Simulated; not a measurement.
Relaxed-ion elastic tensor of AlGa₃N₄ in space group P3m1 (No. 156; Pearson symbol hP8) in GPa (Voigt order), plane-wave PAW PBEsol; density 5.44 g/cm³, 11.15 Å³ per atom.

|  | 1 | 2 | 3 | 4 | 5 | 6 |
|---|---|---|---|---|---|---|
| 1 | 352 | 130 | 95.2 | -1.0 | 0.0 | 0.0 |
| 2 | 130 | 352 | 95.2 | 1.0 | 0.0 | 0.0 |
| 3 | 95.2 | 95.2 | 381 | 0.0 | 0.0 | 0.0 |
| 4 | -1.0 | 1.0 | 0.0 | 94.2 | 0.0 | 0.0 |
| 5 | 0.0 | 0.0 | 0.0 | 0.0 | 94.2 | -1.0 |
| 6 | 0.0 | 0.0 | 0.0 | 0.0 | -1.0 | 111 |

Question: Is the crystal mechanically stable?

Answer: Yes: the smallest eigenvalue of C is 94.2 GPa.

Question: Work out the Voigt, Reuss and Hill averages.

Answer: K_V = 192, K_R = 192, K_H = 192; G_V = 111, G_R = 108, G_H = 110 GPa.

Question: Give Young's modulus, Poisson's ratio, Pugh's ratio and the universal anisotropy index.

Answer: E = 9KG/(3K + G) = 276 GPa; ν = 0.26; K/G = 1.75 (near the Pugh limit of 1.75, no verdict); A_U = 5G_V/G_R + K_V/K_R − 6 = 0.12.

Question: Estimate the sound speeds and the Debye temperature.

Answer: v_l = √((K + 4G/3)/ρ) = 7880 m/s, v_t = √(G/ρ) = 4490 m/s, mean 4990 m/s; Θ = (h/k)(3n/4πV)^(1/3) v_m = 665 K.

Question: How much does each axis shrink under pressure?

Answer: Linear compressibilities β_i = Σ_j S_ij (j = 1 to 3): x 1.7, y 1.7, z 1.8 per TPa.

The start of the workflow was typed in or built on a structure type; neither database checked (COD, Materials Project) lists it. Its standing as an ambient phase is unchecked. The PBEsol relaxation kept the symmetry of its start; whether a distortion lowers the energy is not shown.

Potentials: the earlier of the program's two PAW sets. The files were generated under PBE; for other functionals the program regenerates the frozen cores, and for LDA and PBEsol the local potential too.
